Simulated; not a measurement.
From formation energies to a reaction energy: SrPrI

Level of theory: DFT PBE, scalar-relativistic, plane waves, PAW, and for the lanthanide a 4f-in-core norm-conserving potential. The cells use cutoffs of 420 to 660 eV and Γ-centred k meshes spaced at most about 0.3 Å⁻¹ (about 0.25 or finer for metals, 2π included). No spin polarisation.

The zero of energy is the elements' standard structures at the same level; no fitted shifts are applied.

All energies are static (0 K, no zero-point motion). These runs have no spin–orbit coupling, which can matter for I. The reference form of I is held partly by dispersion forces, which this level lacks.

A trial structure of SrPrI (reached from: LiMnAs type (P4/nmm); relaxed: space group P4/nmm (No. 129), a = 5.290 Å, c = 10.494 Å) has a formation energy of -0.402 eV/atom. At its composition the lowest mixture among the elements and 4 reference phases computed alike (others may be missing) consists of these:

```tsv
phase	source	ΔE_f (eV/atom)
Sr (solid)	element	0.000
Pr (solid)	element	0.000
SrI2 (Pnma)	COD	-1.718
```

Question: Write the balanced decomposition and find its energy per atom, per formula unit and per mole of formula units.

Answer: Balancing Sr, Pr and I gives 2 SrPrI → Sr + 2 Pr + SrI2. The left side holds 6 atoms, and the products take 1/6 (Sr), 2/6 (Pr) and 3/6 (SrI2) of them. The mixture therefore lies at 1/6 × (0.000) + 2/6 × (0.000) + 3/6 × (-1.718) = -0.859 eV/atom. The reaction energy is -0.859 − (-0.402) = -0.457 eV/atom. Times 3 atoms that is -1.371 eV per SrPrI, and times 96.485 it is -132 kJ per mole of SrPrI. Decomposition is downhill, so the trial structure is unstable against this mixture.

The lanthanide is trivalent by construction, without f bands, f moments or other valences. The reference runs of the other elements, and any phases without the lanthanide, used 420 eV, which shifts energies against them by under 10 meV/atom. The lanthanide's reference is the lowest of its hcp, dhcp and fcc cells.
